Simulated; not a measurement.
AlN:
```cif
data_AlN
_chemical_formula_sum 'Al1 N1'
_space_group_name_H-M_alt 'P 1'
_space_group_IT_number 1
_cell_length_a 2.87834
_cell_length_b 2.87834
_cell_length_c 2.87834
_cell_angle_alpha 60.000
_cell_angle_beta 60.000
_cell_angle_gamma 60.000
loop_
_space_group_symop_operation_xyz
  'x, y, z'
loop_
_atom_site_label
_atom_site_type_symbol
_atom_site_fract_x
_atom_site_fract_y
_atom_site_fract_z
_atom_site_occupancy
Al1 Al 0.00000 0.00000 0.00000 1
N1 N 0.50000 0.50000 0.50000 1
```

Relaxed with PBE.

Question: Which orbitals make up the states near the band edges in PBE (plane waves, PAW)?

Answer: Top 1 eV of the valence band: N 2p 94 %. Bottom 1 eV of the conduction band: Al 3s 75 %, N 2s 8 %, Al 3p 7 %, outside the projected shells 7 %. Projections are on Löwdin-orthogonalised atomic valence shells; empty p or d shells of many metals are not among them.

Question: Tabulate the density of states.

Answer: States/eV per cell of 2 atoms, in 0.25 eV bins, energy from the valence-band maximum.

| E (eV) | total | N 2p | Al 3p | Al 3s |
|---|---|---|---|---|
| -7.85 | 0.17 | 0.12 | 0.01 | 0.05 |
| -7.60 | 0.26 | 0.17 | 0.02 | 0.06 |
| -7.35 | 0.34 | 0.22 | 0.03 | 0.08 |
| -7.10 | 0.51 | 0.32 | 0.08 | 0.09 |
| -6.85 | 0.76 | 0.47 | 0.16 | 0.10 |
| -6.60 | 1.18 | 0.73 | 0.28 | 0.12 |
| -6.35 | 1.27 | 0.79 | 0.26 | 0.13 |
| -6.10 | 0.79 | 0.49 | 0.13 | 0.08 |
| -5.85 | 0.43 | 0.27 | 0.06 | 0.04 |
| -5.60 | 0.37 | 0.23 | 0.04 | 0.04 |
| -5.35 | 0.51 | 0.33 | 0.09 | 0.04 |
| -5.10 | 0.55 | 0.36 | 0.10 | 0.04 |
| -4.85 | 0.57 | 0.38 | 0.11 | 0.04 |
| -4.60 | 0.58 | 0.39 | 0.11 | 0.03 |
| -4.35 | 0.59 | 0.41 | 0.11 | 0.03 |
| -4.10 | 0.60 | 0.41 | 0.11 | 0.03 |
| -3.85 | 0.60 | 0.42 | 0.11 | 0.03 |
| -3.60 | 0.68 | 0.49 | 0.11 | 0.04 |
| -3.35 | 0.75 | 0.55 | 0.11 | 0.04 |
| -3.10 | 0.84 | 0.64 | 0.12 | 0.05 |
| -2.85 | 1.04 | 0.81 | 0.15 | 0.05 |
| -2.60 | 1.22 | 0.97 | 0.17 | 0.04 |
| -2.35 | 1.21 | 0.99 | 0.16 | 0.03 |
| -2.10 | 1.20 | 1.00 | 0.14 | 0.03 |
| -1.85 | 1.22 | 1.04 | 0.12 | 0.02 |
| -1.60 | 1.23 | 1.08 | 0.10 | 0.02 |
| -1.35 | 1.26 | 1.14 | 0.08 | 0.01 |
| -1.10 | 1.23 | 1.13 | 0.05 | 0.01 |
| -0.85 | 0.82 | 0.76 | 0.03 | 0.00 |
| -0.60 | 0.59 | 0.56 | 0.02 | 0.00 |
| -0.35 | 0.42 | 0.40 | 0.01 | 0.00 |
| -0.10 | 0.17 | 0.17 | 0.01 | 0.00 |
| 0.15 | 0.00 | 0.00 | 0.00 | 0.00 |
| 0.40 | 0.00 | 0.00 | 0.00 | 0.00 |
| 0.65 | 0.00 | 0.00 | 0.00 | 0.00 |
| 0.90 | 0.00 | 0.00 | 0.00 | 0.00 |
| 1.15 | 0.00 | 0.00 | 0.00 | 0.00 |
| 1.40 | 0.00 | 0.00 | 0.00 | 0.00 |
| 1.65 | 0.00 | 0.00 | 0.00 | 0.00 |
| 1.90 | 0.00 | 0.00 | 0.00 | 0.00 |
| 2.15 | 0.00 | 0.00 | 0.00 | 0.00 |
| 2.40 | 0.00 | 0.00 | 0.00 | 0.00 |
| 2.65 | 0.00 | 0.00 | 0.00 | 0.00 |
| 2.90 | 0.00 | 0.00 | 0.00 | 0.00 |
| 3.15 | 0.00 | 0.00 | 0.00 | 0.00 |
| 3.40 | 0.00 | 0.00 | 0.00 | 0.00 |
| 3.65 | 0.00 | 0.00 | 0.00 | 0.00 |
| 3.90 | 0.00 | 0.00 | 0.00 | 0.00 |
| 4.15 | 0.00 | 0.00 | 0.00 | 0.00 |
| 4.40 | 0.00 | 0.00 | 0.00 | 0.00 |
| 4.65 | 0.04 | 0.00 | 0.00 | 0.03 |
| 4.90 | 0.08 | 0.00 | 0.00 | 0.07 |
| 5.15 | 0.12 | 0.00 | 0.01 | 0.09 |
| 5.40 | 0.17 | 0.00 | 0.02 | 0.11 |
| 5.65 | 0.25 | 0.01 | 0.03 | 0.13 |
| 5.90 | 0.32 | 0.01 | 0.04 | 0.15 |
| 6.15 | 0.44 | 0.02 | 0.09 | 0.17 |
| 6.40 | 0.59 | 0.03 | 0.15 | 0.18 |
| 6.65 | 0.75 | 0.05 | 0.21 | 0.20 |
| 6.90 | 0.96 | 0.08 | 0.30 | 0.22 |
| 7.15 | 1.19 | 0.11 | 0.40 | 0.24 |
| 7.40 | 1.25 | 0.13 | 0.40 | 0.27 |
| 7.65 | 1.26 | 0.16 | 0.35 | 0.33 |
| 7.90 | 1.06 | 0.14 | 0.30 | 0.30 |
| 8.15 | 0.62 | 0.08 | 0.18 | 0.14 |
| 8.40 | 0.48 | 0.06 | 0.12 | 0.10 |
| 8.65 | 0.39 | 0.06 | 0.08 | 0.09 |
| 8.90 | 0.61 | 0.09 | 0.17 | 0.14 |
| 9.15 | 1.03 | 0.16 | 0.33 | 0.25 |

Space group Fm-3m (rock salt). This is a known high-pressure phase of the composition, computed here at zero pressure and temperature. The cell was relaxed with PBE under the symmetry of its start; phonons on a q-mesh show no instability. The volume moved by -32 % from the start of the relaxation.

Potentials: the later of the program's two PAW sets.
